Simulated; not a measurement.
**Bi₂Te₅ and its competing phases**

Level of theory: DFT PBE, scalar-relativistic, plane waves, PAW. All cells share a 420 eV cutoff and Γ-centred k meshes spaced about 0.3 Å⁻¹ or finer (0.25 for metals, 2π included). No spin polarisation.

The zero of energy is the elements' standard structures at the same level; no fitted shifts are applied.

These are static total energies at zero pressure. Weakly bound directions are ill-defined at this level, which has no dispersion term (Bi2Te3 R-3m). These runs have no spin–orbit coupling, which can matter for Bi and Te. The reference form of Te is held partly by dispersion forces, which this level lacks.

The competitors are the elements and 6 reference phases of this chemical system (from databases or known types: Bi2Te, Bi2Te3, Bi4Te3, Bi8Te9, BiTe, BiTe3), relaxed at the same level; other known phases may be missing.

The candidate was reached from: a cell proposed by chemical analogy.

```yaml
crystal:
  lattice:
    - [2.33444, 1.34779, 12.66089]
    - [-2.33444, 1.34779, 12.66089]
    - [0.00000, -2.69557, 12.66089]
  atoms:
    - { symbol: Bi, position: [0.28367, 0.28367, 0.28367] }
    - { symbol: Bi, position: [0.71633, 0.71633, 0.71633] }
    - { symbol: Te, position: [0.57334, 0.57334, 0.57334] }
    - { symbol: Te, position: [0.42666, 0.42666, 0.42666] }
    - { symbol: Te, position: [0.00000, 0.00000, 0.00000] }
    - { symbol: Te, position: [0.14766, 0.14766, 0.14766] }
    - { symbol: Te, position: [0.85234, 0.85234, 0.85234] }
```

The lowest competing mixture at this composition:

| phase | space group | source | share of atoms | ΔE_f (eV/atom) |
| --- | --- | --- | --- | --- |
| Te | - | element | 0.2857 | 0.000 |
| Bi2Te3 | R-3m (No. 166) | COD | 0.7143 | -0.241 |

Question: What are the hull's energy here, the candidate's formation energy and its margin?

Answer: The hull lies at -0.172 eV/atom, the weighted sum of the last column. The candidate has -0.070 eV/atom, which is 102 meV/atom above it. The candidate matches no cell in the subsets of the Crystallography Open Database and the Materials Project at hand. It is metastable at best. Phonons aren't part of this comparison.
